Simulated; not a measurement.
TaAs$_{4}$Si$_{2}$:
```xyz
7
Lattice="3.6872 0.0000 0.0000 -1.8436 3.1933 0.0000 0.0000 0.0000 46.0000" Properties=species:S:1:pos:R:3 pbc="T T F"
As     0.0000     2.1288    18.0343
Si     1.8436     1.0644    19.1173
As     1.8436     1.0644    21.4672
Ta     0.0000     0.0000    23.0000
As     1.8436     1.0644    24.5328
Si     1.8436     1.0644    26.8827
As     0.0000     2.1288    27.9657
```
The layer is periodic in x and y and isolated along z.

Relaxed with PBE. Special points in fractions of this cell's reciprocal vectors: Γ (0.000, 0.000, 0.000); M (0.500, 0.000, 0.000); K (0.333, 0.333, 0.000).

Problem. List the band energies nearest the Fermi level at these points for the unnamed program at the PBE with spin–orbit coupling level (PAW).

Solution. In eV from the Fermi level; about four levels below and three above (degenerate sets whole), none deeper than 8.9 eV; points with the same levels are listed once.

| k | below | above |
|---|---|---|
| Γ | -0.62 -0.62 -0.34 -0.34 | 0.35 0.35 1.84 1.84 |
| M | -0.56 -0.56 -0.35 -0.35 | 1.36 1.36 1.38 1.38 |
| K | -1.75 -1.75 -1.65 -1.65 | 0.64 1.06 1.37 |

Space group P-6m2 (MA2Z4 (prismatic core, outer Z over the empty site)-type). The layer was typed in or built on a layer type; whether it exists free-standing was not checked. The cell was relaxed with PBE under the symmetry of its start; whether a distortion lowers the energy is not shown. The workflow began spin-polarised and lost its moments. The cell computed holds one magnetic atom, so no antiferromagnetic order was within reach.

Potentials: the later of the program's two PAW sets.
